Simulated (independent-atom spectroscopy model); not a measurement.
# Angle-resolved photoemission from 1.6 nm ZrN on Si

Calculated: angle-resolved photoelectron peak ratio of a uniform film on a substrate, with effective attenuation lengths from TPP-2M inelastic mean free paths (nominal band gaps) corrected for elastic scattering by the single-scattering albedo, Dirac-Hartree-Slater cross sections, magic-angle geometry in the dipole approximation. Angles are from the surface normal. Film ZrN (6.99 g/cm³) on Si (2.33 g/cm³), photon energy 1486.7 eV, peaks Zr 3p3/2 (film) and Si 2s (substrate).

Attenuation lengths: 1.65 nm for the film peak in the film, 1.87 nm for the substrate peak in the film and 2.75 nm in the substrate.

The ratio is R = R∞·[1 − exp(−d/(L_f cos θ))]/exp(−d/(L_s cos θ)), with L_f and L_s the first two lengths and R∞ = 2.591 the ratio of the bulk signals, which holds the third.

```
emission angle (°)  film/substrate ratio
                 0                  3.78
                10                  3.86
                20                  4.14
                30                  4.68
                40                  5.68
                45                  6.48
                50                  7.63
                55                  9.38
```
